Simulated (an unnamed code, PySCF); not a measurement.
# What different calculations give for BiF3 (SMILES [F][Bi]([F])[F])

**Molecular properties.** Dipole moment: 5.43 D (CAM-B3LYP/def2-TZVPD, PySCF) [1]. Dipole moment: 4.94 D (PBE/def2-TZVPD, PySCF) [2]. Dipole moment: 4.97 D (PBE/def2-TZVPD, PySCF) [1]. Dipole moment: 5.35 D (ωB97X/def2-TZVPD, PySCF) [2]. Highest occupied level: -11.67 eV (CAM-B3LYP/def2-TZVPD, PySCF) [1]. Highest occupied level: -8.72 eV (PBE/def2-TZVPD, PySCF) [1]. Highest occupied level: -8.71 eV (PBE/def2-TZVPD, PySCF) [2]. Highest occupied level: -12.50 eV (ωB97X/def2-TZVPD, PySCF) [2]. Mean static polarisability: 40.6 bohr³ (CAM-B3LYP/def2-TZVPD, PySCF) [1]. Mean static polarisability: 43.1 bohr³ (PBE/def2-TZVPD, PySCF) [2]. Mean static polarisability: 43.6 bohr³ (PBE/def2-TZVPD, PySCF) [1]. Mean static polarisability: 40.3 bohr³ (ωB97X/def2-TZVPD, PySCF) [2]. Orbital gap: 10.39 eV (CAM-B3LYP/def2-TZVPD, PySCF) [1]. Orbital gap: 5.97 eV (PBE/def2-TZVPD, PySCF) [2]. Orbital gap: 5.90 eV (PBE/def2-TZVPD, PySCF) [1]. Orbital gap: 12.39 eV (ωB97X/def2-TZVPD, PySCF) [2]. Atomisation energy De: 1257.1 kJ/mol (RI-MP2/CBS(def2-TZVPPD,def2-QZVPPD)+[CCSD(T)-MP2]/def2-TZVPPD, the unnamed code) [3].

[1] gas phase, geometry PBE-D3(BJ)/def2-SVP. [2] gas phase, geometry B3LYP-D3(BJ)/def2-SVP. [3] geometry B3LYP-D3(BJ)/def2-TZVP (unnamed code). Frozen core, no spin-orbit coupling.

Levels differ between rows, so values are not all on one footing.
